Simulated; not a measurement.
EuGdAl5Ag5: frames of a relaxation, 2 Eu, 2 Gd on the 4 sites of Eu, cell and atoms relaxed

All numbers are calculated (PBE, collinear spin, no spin-orbit coupling; PAW set soft_2, 420 eV, k-mesh 4×4×2), not measured.

Positions in Å and forces in eV/Å; free energies count from the last frame, each frame in a plane-wave basis chosen at its own cell.

```
24
Lattice="-4.450 5.501 0.000 -4.450 -5.501 0.000 0.000 0.000 9.711" Properties=species:S:1:pos:R:3:forces:R:3 pbc="T T T" step=1 dE=0.087eV
Ag   -4.425    2.753    3.107   -0.126    0.117   -0.014
Ag   -4.458   -2.706    3.128    0.278   -0.266   -0.104
Ag   -4.431   -0.010    8.119   -0.224    0.107   -0.006
Ag    0.027    0.016    8.079   -0.156   -0.096    0.070
Ag   -4.453   -0.021    1.629    0.073    0.155   -0.109
Ag    0.026    0.006    1.584   -0.178   -0.059    0.204
Ag   -4.462    2.761    6.608    0.168    0.096   -0.006
Ag   -4.462   -2.773    6.590    0.107    0.055    0.034
Ag   -2.179    2.800    4.834   -0.358   -0.075    0.245
Ag   -2.202   -2.773    4.850   -0.096    0.061   -0.030
Al   -2.211   -0.009    0.030    0.052    0.057   -0.160
Al   -6.689    0.014    0.043    0.160   -0.013   -0.368
Al   -6.674   -1.359    2.457   -0.079   -0.032    0.057
Al   -2.226   -1.357    2.440    0.190   -0.099    0.168
Al   -2.248    1.356    7.266    0.135    0.173   -0.097
Al   -6.662    1.383    7.246   -0.015   -0.061    0.024
Al   -2.221    1.365    2.474    0.118   -0.063    0.008
Al   -6.648    1.339    2.469   -0.164    0.249    0.156
Al   -6.688   -1.335    7.243    0.100   -0.098   -0.049
Al   -2.235   -1.328    7.257    0.113   -0.195   -0.135
Gd   -4.407    2.734    0.005   -0.074    0.074   -0.002
Eu   -4.434   -2.737   -0.005   -0.039   -0.062    0.047
Eu   -4.431    0.007    4.839    0.003    0.004    0.180
Gd   -0.006    0.019    4.864    0.009   -0.031   -0.111
```

```
24
Lattice="-4.449 5.504 0.000 -4.449 -5.504 0.001 -0.001 0.000 9.694" Properties=species:S:1:pos:R:3:forces:R:3 pbc="T T T" step=4 dE=0.000eV
Ag   -4.441    2.774    3.084    0.000    0.002    0.016
Ag   -4.441   -2.766    3.123    0.000    0.001   -0.002
Ag   -4.441    0.027    8.101   -0.001   -0.005    0.000
Ag    0.007   -0.011    8.080    0.000   -0.002    0.005
Ag   -4.441    0.027    1.599    0.000   -0.005    0.000
Ag    0.008   -0.011    1.618    0.000   -0.002   -0.004
Ag   -4.441    2.775    6.615    0.000    0.001   -0.016
Ag   -4.441   -2.766    6.576    0.000    0.001    0.002
Ag   -2.231    2.760    4.849   -0.002   -0.001    0.000
Ag   -2.203   -2.745    4.849    0.003    0.001    0.000
Al   -2.209    0.005    0.002    0.004    0.000    0.000
Al   -6.672    0.006    0.003   -0.004    0.000    0.001
Al   -6.660   -1.351    2.478    0.000    0.006    0.005
Al   -2.222   -1.351    2.479    0.000    0.006    0.004
Al   -2.213    1.363    7.220   -0.001   -0.007   -0.005
Al   -6.669    1.363    7.221    0.000   -0.006   -0.006
Al   -2.213    1.361    2.481   -0.001   -0.006    0.002
Al   -6.669    1.361    2.481    0.001   -0.006    0.004
Al   -6.660   -1.349    7.220   -0.001    0.006   -0.003
Al   -2.222   -1.349    7.218    0.001    0.005   -0.001
Gd   -4.440    2.758    0.002    0.000    0.014    0.000
Eu   -4.440   -2.744    0.002    0.000   -0.002    0.000
Eu   -4.441    0.006    4.850    0.000    0.002   -0.002
Gd    0.008    0.002    4.849    0.000   -0.006    0.000
```

Caveats: 4f shell without a U, which puts 4f levels too near the Fermi level; Gd without a U keeps its half-filled shell, but its 4f levels lie too near the Fermi level; open f or d shells may hold a state above the lowest.

The PBE cell relaxation behind this (24 atoms in its input) took 6.1 min (wall time) on 8 threads of Arm Neoverse V2, with a peak memory of 5 GiB. Launch command: `dft run input.yaml --threads 8 --pin off --max-ram 14336MiB --backend cpu --events-out ev --progress --plain --runs-dir out`. The host was shared with other jobs. The program was a development build.
